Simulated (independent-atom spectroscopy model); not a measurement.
**Neutron scattering length density of KRbMnF₆**

Material: KRbMnF₆, density 3.126 g/cm³ (from a DFT-relaxed cell). Calculated from tabulated bound coherent scattering lengths (real part) and cross sections, with absorption scaled as 1/v; nuclear scattering only.

Wavelength 2.5 Å.

| Item | Value |
| --- | --- |
| Scattering length density | 2.62 × 10⁻⁶ Å⁻² |
| Critical q | 0.0115 Å⁻¹ |
| Absorption coefficient | 0.141 cm⁻¹ |
| Incoherent coefficient | 0.00753 cm⁻¹ |
| N × coherent cross section (no crystal structure) | 0.217 cm⁻¹ |
| 1/e length, absorption and incoherent | 67.2 mm |
| X-ray scattering length density at Cu Kα (rₑNΣf₁, Henke) | 24.4 × 10⁻⁶ Å⁻² |
